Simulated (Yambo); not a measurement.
Yambo run on BeTe (wurtzite, space group P6_3mc, No. 186). The wavefunctions are PBE (stringent potentials; pw.x of Quantum ESPRESSO, ONCV potentials, no spin-orbit coupling) ones on a 3×3×2 mesh (28 occupied bands); a = b = 3.951 Å, c = 6.518 Å, α = β = 90.00°, γ = 120.00°.

Yambo input:

```
rim_cut
gw0
dyson
el_el_corr
HF_and_locXC
cohsex
em1s
RandQpts= 1000000
RandGvec= 1 Ry
EXXRLvcs= 106.6 Ry
VXCRLvcs= 426.4 Ry
Chimod= "HARTREE"
% BndsRnXs
 11 | 405 |
%
NGsBlkXs= 15 Ry
% LongDrXs
 1.0 | 1.0 | 1.0 |
%
ExtendOut
% QPkrange
 1 | 1 | 28 | 29 |
 5 | 5 | 29 | 29 |
%
```

k points by index: 1 = Γ, 5 = K.

Resulting energies as the program prints them:

```
#    K-point    Band    Eo [eV]    E [eV]    E-Eo [eV]    Vxc [eV]    Vnlxc [eV]    Sc|Eo [eV]    Re(Z)    Im(Z)
#
    1    28    0.000000    -3.045822    -3.045822    -13.56913    -15.42138    -1.193571    1.000000    0.000000
    1    29    2.799278    1.480259    -1.319019    -11.18720    -6.585588    -5.920632    1.000000    0.000000
    5    29    2.266010    0.816640    -1.449370    -8.650672    -4.877463    -5.222578    1.000000    0.000000
```
(The two width columns are left out.) Convergence of these settings isn't established.

Geometry relaxed with PBEsol.

This is not the ordinary phase of the substance; no match was found in the copy of COD used, and its stability was not checked.
